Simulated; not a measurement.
Relaxed-ion elastic tensor of Be12W in space group I4/mmm (No. 139; Be on 8i, Be on 8f, Be on 8j, W on 2a) in GPa (Voigt order), r²SCAN in a plane-wave PAW code; density 4.47 g/cm³, 8.35 Å³ per atom.

```
 416  -7.8  40.6   0.0   0.0   0.0
-7.8   416  40.6   0.0   0.0   0.0
40.6  40.6   356   0.0   0.0   0.0
 0.0   0.0   0.0   168   0.0   0.0
 0.0   0.0   0.0   0.0   168   0.0
 0.0   0.0   0.0   0.0   0.0   143
```

**Question.** Is the crystal mechanically stable?

**Answer.** Yes: the smallest eigenvalue of C is 143 GPa.

**Question.** Work out the Voigt, Reuss and Hill averages.

**Answer.** K_V = 148, K_R = 148, K_H = 148; G_V = 170, G_R = 167, G_H = 169 GPa.

**Question.** Give Young's modulus, Poisson's ratio, Pugh's ratio and the universal anisotropy index.

**Answer.** E = 9KG/(3K + G) = 367 GPa; ν = 0.09; K/G = 0.88 (brittle by the Pugh limit of 1.75); A_U = 5G_V/G_R + K_V/K_R − 6 = 0.08.

**Question.** Estimate the sound speeds and the Debye temperature.

**Answer.** v_l = √((K + 4G/3)/ρ) = 9140 m/s, v_t = √(G/ρ) = 6150 m/s, mean 6710 m/s; Θ = (h/k)(3n/4πV)^(1/3) v_m = 985 K.

**Question.** Solve the Christoffel equation for the three sound speeds along x, y, z.

**Answer.** Eigenvalues of C_ijkl n_j n_l equal ρv². In km/s, slowest first: x 5.66, 6.13, 9.66; y 5.66, 6.13, 9.66; z 6.13, 6.13, 8.93.

**Question.** How much does each axis shrink under pressure?

**Answer.** Linear compressibilities β_i = Σ_j S_ij (j = 1 to 3): x 2.2, y 2.2, z 2.3 per TPa.

The first step of the workflow began from a Materials Project structure, measured or hypothetical; the Crystallography Open Database copy checked does not list it. Its standing as an ambient phase is unchecked. The r²SCAN relaxation kept the symmetry of its start; whether a distortion lowers the energy is not shown. The run is not spin-polarised. As this level gives no gap, shear constants depend on the k-mesh and smearing (Fermi–Dirac, 0.1 eV here). Spin–orbit coupling is left out wherever it is not named.

Potentials: the later of the program's two PAW sets.
